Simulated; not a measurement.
The relaxed structure here is a generated cell of InP: the first start was made by placing the elements on the sites of a structure type, and the end was not matched to a known phase here, so it may be hypothetical. Known forms of InP include space group No. 216.

The end point of a relaxation of InP. Method: PBE (plane waves to 420 eV, PAW, scalar-relativistic).

```
CELL_PARAMETERS angstrom
      4.02617    -3.41716     0.00000
      4.02617     3.41716     0.00000
     -2.43615     0.00000     7.51567
ATOMIC_POSITIONS crystal
  In 0.87416 0.45741 0.26528
  In 0.54259 0.12584 0.73472
  In 0.45741 0.87416 0.26528
  In 0.12584 0.54259 0.73472
  P  0.16091 0.83909 0.50000
  P  0.14567 0.14567 0.05182
  P  0.83909 0.16091 0.50000
  P  0.85433 0.85433 0.94818
```

Find the space group and the Wyckoff positions (tolerance 0.01 Å).

Space group C2/m (No. 12); a = 8.052 Å, b = 6.834 Å, c = 7.901 Å, α = γ = 90.00°, β = 107.96°

```csv
atom,site,symmetry,x,y,z
In,8j,1,0.1658,0.2916,0.2653
P,4h,2,0.5000,0.3391,0.5000
P,4i,m,0.1457,0.0000,0.0518
```

Give the shortest distances between elements (the closest pairs, up to four, under 3.6 Å).

P–P 2.20 Å; In–P 2.58 Å; In–In 2.85 Å.

The volume per atom comes out as 25.85 Å³ and the density is 4.68 g/cm³. The band gap is no gap (metallic). The density of states at the Fermi level is about 0.072 states/eV/atom (0.05 eV Fermi–Dirac broadening, 9×9×6 k-mesh).

No spin polarisation in the result.

The run could not lose the symmetry of its start, so the end can be a saddle point.

It was reached from a disturbed copy of a Fd-3m (No. 227) cell (AFLOW prototype AB_cF16_227_a_b (B32, as in NaTl)), against which it lies -0.51 eV/atom.
